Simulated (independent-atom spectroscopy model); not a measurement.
X-ray reflectivity of InSb / GaN

Model calculation of the specular X-ray reflectivity by Parratt recursion with Névot-Croce roughness and Henke factors; no beam divergence or background; θ is the grazing angle of incidence, not 2θ. Photon energy 8047.8 eV; layers from the top.

| layer | density (g/cm³) | thickness (nm) | roughness of its top (nm) |
| --- | --- | --- | --- |
| InSb | 5.41 | 1.61 | 0.41 |
| GaN | 6.15 | substrate | 0.54 |

(θ (°), log₁₀ R): (0.100, -0.02), (0.150, -0.03), (0.200, -0.04), (0.250, -0.05), (0.300, -0.08), (0.350, -0.55), (0.400, -1.14), (0.450, -1.51), (0.500, -1.80), (0.550, -2.05), (0.600, -2.26), (0.650, -2.46), (0.700, -2.64), (0.750, -2.80), (0.800, -2.96), (0.850, -3.10), (0.900, -3.24), (0.950, -3.36), (1.000, -3.48), (1.050, -3.59), (1.100, -3.70), (1.150, -3.80), (1.200, -3.89), (1.250, -3.97), (1.300, -4.05), (1.350, -4.13), (1.400, -4.20), (1.450, -4.27), (1.500, -4.34), (1.550, -4.41), (1.600, -4.47), (1.650, -4.53), (1.700, -4.59), (1.750, -4.66), (1.800, -4.72), (1.850, -4.78), (1.900, -4.84), (1.950, -4.91), (2.000, -4.97), (2.050, -5.03), (2.100, -5.10), (2.150, -5.17), (2.200, -5.23), (2.250, -5.30), (2.300, -5.37), (2.350, -5.44), (2.400, -5.51), (2.450, -5.58), (2.500, -5.66), (2.550, -5.73), (2.600, -5.81), (2.650, -5.88), (2.700, -5.96), (2.750, -6.04), (2.800, -6.11), (2.850, -6.19), (2.900, -6.27), (2.950, -6.35), (3.000, -6.43), (3.050, -6.51)

The reflectivity stays below one half from 0.35° on. Away from its ends the grid shows no minima deeper than 0.02 in log₁₀ R, and log₁₀ R is -6.5 at 3.05°.
